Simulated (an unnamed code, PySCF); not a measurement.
Q: Name substances whose values fall in all of these windows: highest occupied level -6.6 to -4.6 eV (PBE/def2-TZVPD, PySCF); atomisation energy 670 to 880 kcal/mol (CCSD(T)/CBS(cc-pV(T+d)Z,cc-pV(Q+d)Z) + [CCSDT(Q) - CCSD(T)]/cc-pV(D+d)Z + core + X2C, the unnamed code); orbital gap 3.8 to 5.9 eV (PBE/def2-TZVPD, PySCF).

A: One answer among several that fit: 

```
substance           highest occupied level  atomisation energy  orbital gap                                                                                             conditions
------------------  ----------------------  ------------------  -----------  -----------------------------------------------------------------------------------------------------
C2H6S (SMILES CCS)                -5.58 eV      771.3 kcal/mol      4.86 eV  gas phase, geometry B3LYP-D3(BJ)/def2-TZVP; electronic, to ground-state atoms. No spin-orbit coupling
C2H6S (SMILES CSC)                -5.06 eV      770.1 kcal/mol      4.73 eV   gas phase, geometry PBE0-D3(BJ)/def2-TZVP; electronic, to ground-state atoms. No spin-orbit coupling
```

Stability and synthesis are not judged here.
